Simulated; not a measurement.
### Question
Each is relaxed and computed with plane-wave PAW r²SCAN. Which is the only metal?
(A) K3BAs2, C2/c (K on 8f, K on 4e, B on 4e, As on 8f)
(B) BAs, zinc blende
(C) EuAgAs, P6_3/mmc (Eu on 2a, As on 2c, Ag on 2d)
(D) Rb2VAgS4, Fddd (Rb on 16g, V on 8a, Ag on 8b, S on 32h)

### Answer
C, EuAgAs, P6_3/mmc (Eu on 2a, As on 2c, Ag on 2d). EuAgAs: metal; K3BAs2: gap 1.84 eV (indirect); BAs: gap 1.37 eV (indirect); Rb2VAgS4: gap 1.58 eV (indirect). Caveat: open 4f shells can settle in a state that is not the lowest. Spin orders computed, not proven ground states: EuAgAs, P6_3/mmc (Eu on 2a, As on 2c, Ag on 2d) ferromagnetic. Standing as an ambient phase not checked: EuAgAs, P6_3/mmc (Eu on 2a, As on 2c, Ag on 2d); K3BAs2, C2/c (K on 8f, K on 4e, B on 4e, As on 8f); Rb2VAgS4, Fddd (Rb on 16g, V on 8a, Ag on 8b, S on 32h). All cells were relaxed under the symmetry of their starts (and spin orders); stability against distortions was not tested throughout. Rows with no word on spin ran without spin polarisation. No Hubbard U is applied. Spin–orbit coupling is left out wherever it is not named.

Potentials: the later of the program's two PAW sets.
